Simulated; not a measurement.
**Structures of CdCO₃: which is lowest?**

Plane-wave DFT with scalar-relativistic PAW potentials, cutoff 420 eV, Γ-centred meshes chosen by cell and gap, Gaussian smearing with energies taken to zero width. Every cell was relaxed (cell and atoms) in a run of its own, within the symmetry of its start. Functional: PBE.

Relaxed structures (starts from databases or built by putting these elements on another compound's sites):
A. R3m, 5 atoms in the computed cell, a = 4.965 Å, c = 8.190 Å; sites (symmetry × multiplicity) Cd 3m × 3, C 3m × 3, O .m × 9; start: built
B. R-3c, 10 atoms in the computed cell, a = 4.998 Å, c = 16.638 Å; sites (symmetry × multiplicity) Cd -3. × 6, C 32 × 6, O .2 × 18; start: database

Q: Rank them by energy. Could pressure change the order?

A:
```csv
structure,group,E − E(lowest) (meV/atom),V (Å³/atom),gap on mesh (eV)
B,R-3c,0.0,12.00,2.64
A,R3m,160,11.66,1.06
```

B is lowest, 160 meV/atom under A. The two lowest differ in volume by under 3 %, too little for a first-order estimate of what pressure does to that pair (other pairs aren't weighed here); with rigid cells even 3 % in favour of the higher one would need about 71 GPa. Other structures may lie lower than all of these, and vibrations aren't counted.

Of two timed runs behind this (PBE cell relaxation; inputs of 5 to 10 atoms), the shorter needed 19 s of wall time and the longer 34 s, on one thread of Arm Neoverse V1 or Intel Xeon at 2.7 GHz. Launch command: `dft run input.yaml --threads 1 --pin off --max-ram 2560MiB --backend cpu --events-out ev --progress --plain --runs-dir out`. The hosts were shared with other jobs. The program was a development build.
